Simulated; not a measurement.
BeSe (wurtzite, space group No. 186), plane-wave PAW PBEsol. The conduction-band minimum lies at K, with 2 equivalent valleys. Second derivatives d²E/dk² of the lowest band at one valley (eV·Å²), along Cartesian directions:

| direction | d²E/dk² |
|---|---|
| [100] | 15.90 |
| [010] | 15.90 |
| [001] | 26.88 |
| [110] | 15.90 |
| [101] | 21.39 |
| [011] | 21.39 |

### Question
Find the principal effective masses, the density-of-states mass and the conductivity mass.

### Answer
Off-diagonal terms follow from H_xy = H[110] − (H_xx + H_yy)/2, and m*/mₑ = 7.620 eV·Å² over each eigenvalue: 0.28, 0.48, 0.48. One valley's DOS mass (m₁m₂m₃)^(1/3) = 0.40, conductivity mass 3/(Σ 1/mᵢ) = 0.39 mₑ.

### Question
What effective density of states Nc follows at 300 K for parabolic valleys?

### Answer
Nc = 2.509e19 × 2 × (0.40)^(3/2) ≈ 1.3e19 cm⁻³.

### Question
With the computed static dielectric constant 7.66 (mean of the diagonal), estimate a hydrogenic donor's binding energy and radius.

### Answer
E = 13.606 eV × 0.39/7.66² ≈ 90 meV; a = 0.529 Å × ε/m* ≈ 10 Å. Semilocal masses tend to be too small where the gap is.

Space group P6_3mc (wurtzite). The start of the workflow was typed in or built on a structure type; neither database checked (COD, Materials Project) lists it. COD files the formula under space group No. 216, so this cell is another polymorph or a model. Its standing as an ambient phase is unchecked. The cell was relaxed with PBEsol under the symmetry of its start; of distortions, only those at the zone centre were tested. Scalar-relativistic: spin–orbit coupling is off unless named, which matters more the heavier the elements.

Potentials: the earlier of the program's two PAW sets. The files were generated under PBE; for other functionals the program regenerates the frozen cores, and for LDA and PBEsol the local potential too.
